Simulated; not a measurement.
K2LiCuF6:
```
K2LiCuF6
1.0
    0.00000     3.94895     3.94895
    3.94895     0.00000     3.94895
    3.94895     3.94895     0.00000
K Li Cu F
2 1 1 6
Direct
  0.25000   0.25000   0.25000
  0.75000   0.75000   0.75000
  0.50000   0.50000   0.50000
  0.00000   0.00000   0.00000
  0.75989   0.24011   0.24011
  0.24011   0.75989   0.75989
  0.24011   0.75989   0.24011
  0.75989   0.24011   0.75989
  0.24011   0.24011   0.75989
  0.75989   0.75989   0.24011
```
The run is spin-polarised.

Relaxed with r²SCAN. The run started spin-polarised and ended ferromagnetic.

**Question.** Give charges and volumes of the independent atoms from Bader basins, r²SCAN in a plane-wave PAW code.

**Answer.** 

```tsv
atom	Bader charge (e)	Bader volume (Å³)
K1	+0.89	16.8
Li3	+0.93	3.1
Cu4	+1.74	6.9
F5	-0.74	13.3
```

Space group Fm-3m. The first step of the workflow began from a Materials Project structure, measured or hypothetical; the Crystallography Open Database copy checked does not list it. Whether it is the stable phase at ambient conditions was not checked. Symmetry was held in the r²SCAN relaxation; whether a distortion lowers the energy is not shown. Spin order of the final state: ferromagnetic, chosen from 3 collinear starts compared on coarse meshes (the two antiferromagnetic ones ended marginally lower, which was counted as a tie, and ties went to the first), not a proven ground state. Other orbital occupations within this spin state were not tried. No Hubbard U is applied.

Potentials: the later of the program's two PAW sets.
